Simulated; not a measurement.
Given:

AgI:
```
CELL_PARAMETERS angstrom
      0.00000     3.28781     3.28781
      3.28781     0.00000     3.28781
      3.28781     3.28781     0.00000
ATOMIC_POSITIONS crystal
  Ag 0.00000 0.00000 0.00000
  I  0.25000 0.25000 0.25000
```

This is the r²SCAN-relaxed structure. Cartesian axes are those of the cell as given.

Q: All from DFT-r²SCAN with PAW potentials, unless another level is named. Give the bulk modulus (Birch–Murnaghan fit).

A: 29.1 GPa.

Q: And the piezoelectric stress constants (proper, relaxed ions, C/m²)?

A: e14 = e25 = e36 = 0.19.

Space group F-43m (zinc blende). Symmetry was held in the r²SCAN relaxation. No spin polarisation was allowed. Signs of piezoelectric constants follow the polarity of the cell as given. Scalar-relativistic: spin–orbit coupling is off unless named, which matters more the heavier the elements.

Potentials: the earlier of the program's two PAW sets.
